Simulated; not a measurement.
A distorted cell of CaGaGeH (space group P3m1):

```yaml
crystal:
  lattice:
    - [4.10178, 0.00000, 0.00000]
    - [-2.05089, 3.55225, 0.00000]
    - [0.00000, 0.00000, 4.65464]
  atoms:
    - { symbol: Ca, position: [0.33333, 0.66667, 0.99699] }
    - { symbol: Ga, position: [0.00000, 0.00000, 0.56266] }
    - { symbol: Ge, position: [0.70745, 0.36319, 0.42358] }
    - { symbol: H, position: [0.00000, 0.00000, 0.93557] }
```

Method: PBEsol (plane waves to 420 eV, PAW, scalar-relativistic). k mesh 8×8×6 (Γ-centred), Fermi-Dirac smearing 0.05 eV. Energies are smeared free energies. Compression counts positive. CaGaGeH was relaxed with its symmetry unable to fall.

### Question
Predict the force on every atom, in eV/Å.

### Answer
| atom | Fx | Fy | Fz |
|---|---|---|---|
| Ca1 | 0.120 | 0.094 | -0.025 |
| Ga2 | 0.648 | 0.869 | 0.100 |
| Ge3 | -0.845 | -1.046 | -0.078 |
| H4 | 0.076 | 0.083 | 0.004 |

### Question
What is the stress tensor (GPa)?

### Answer
```
  -0.72    -1.08     0.59
  -1.08     2.08     1.04
   0.59     1.04     0.31
```
The pressure, a third of the trace, is 0.56 GPa.

### Question
In it atom 3 sits (0.106, 0.106, 0.000) Å away from its relaxed site. What is its energy relative to the relaxed cell?

### Answer
103 meV/cell.

(A displaced cell: forces are minus the slopes of the energy, force constants its curvatures, and phonons follow from these.)
